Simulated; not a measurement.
MoS2:
```cif
data_Mo3S6
_chemical_formula_sum 'Mo3 S6'
_space_group_name_H-M_alt 'R3m :H'
_space_group_IT_number 160
_space_group_name_Hall 'R 3 -2"'
_cell_length_a 3.15309
_cell_length_b 3.15309
_cell_length_c 17.99458
_cell_angle_alpha 90.000
_cell_angle_beta 90.000
_cell_angle_gamma 120.000
loop_
_atom_site_label
_atom_site_type_symbol
_atom_site_symmetry_multiplicity
_atom_site_Wyckoff_symbol
_atom_site_fract_x
_atom_site_fract_y
_atom_site_fract_z
_atom_site_occupancy
Mo1 Mo 3 a 0.00000 0.00000 0.00024 1
S1 S 3 a 0.00000 0.00000 0.57998 1
S2 S 3 a 0.00000 0.00000 0.75376 1
```
(The calculation used a cell of 3 atoms; values per cell refer to that cell.)

Relaxed at zero pressure with the unnamed program at the PBE+D3(BJ) level (PAW).

Q: The volume is lowered by 9 % and shape and atoms relax at that volume. What pressure results, and how do the axes share the change?

A: 6.9 GPa; a -1.6 %, b -1.6 %, c -6.1 %; the energy rises by 29 meV/atom.

Q: The gap sampled on the k-mesh is 0.79 eV before. And after?

A: 0.37 eV.

Q: Give the new structure.

A: 
Space group R3m, hexagonal axes (No. 160); a = b = 3.104 Å, c = 16.901 Å, α = β = 90.00°, γ = 120.00°

```json
[
 {"atom": "Mo", "site": "3a", "symmetry": "3m", "x": "0.0000", "y": "0.0000", "z": "0.0003"},
 {"atom": "S", "site": "3a", "symmetry": "3m", "x": "0.0000", "y": "0.0000", "z": "0.5743"},
 {"atom": "S", "site": "3a", "symmetry": "3m", "x": "0.0000", "y": "0.0000", "z": "0.7594"}
]
```

The phase is kept; no other phase was compared at this pressure.

The cell was relaxed with PBE+D3(BJ) under the symmetry of its start. The run is not spin-polarised. Spin–orbit coupling is left out wherever it is not named.

Potentials: the later of the program's two PAW sets.
